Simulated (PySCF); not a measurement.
**What different calculations give for the cation CH3Si⁺ (SMILES C[Si+], charge +1, singlet)**

**Molecular properties.** Highest occupied level: -15.71 eV (CAM-B3LYP/def2-TZVPD, PySCF) [1]. Highest occupied level: -17.00 eV (HF/def2-TZVPD, PySCF) [1]. Highest occupied level: -15.44 eV (M06-2X/def2-TZVPD, PySCF) [2]. Highest occupied level: -13.21 eV (PBE/def2-TZVPD, PySCF) [2]. Highest occupied level: -13.43 eV (r2SCAN/def2-TZVPD, PySCF) [2]. Mean static polarisability: 32.5 bohr³ (CAM-B3LYP/def2-TZVPD, PySCF) [1]. Mean static polarisability: 32.2 bohr³ (HF/def2-TZVPD, PySCF) [1]. Mean static polarisability: 32.3 bohr³ (M06-2X/def2-TZVPD, PySCF) [2]. Mean static polarisability: 33.4 bohr³ (PBE/def2-TZVPD, PySCF) [2]. Mean static polarisability: 33.1 bohr³ (r2SCAN/def2-TZVPD, PySCF) [2]. Orbital gap: 7.62 eV (CAM-B3LYP/def2-TZVPD, PySCF) [1]. Orbital gap: 11.17 eV (HF/def2-TZVPD, PySCF) [1]. Orbital gap: 7.16 eV (M06-2X/def2-TZVPD, PySCF) [2]. Orbital gap: 3.07 eV (PBE/def2-TZVPD, PySCF) [2]. Orbital gap: 3.44 eV (r2SCAN/def2-TZVPD, PySCF) [2].

[1] gas phase, geometry PBE0-D3(BJ)/def2-TZVP. [2] gas phase, geometry r2SCAN-D4/def2-TZVP.

Read each number with its level of theory.
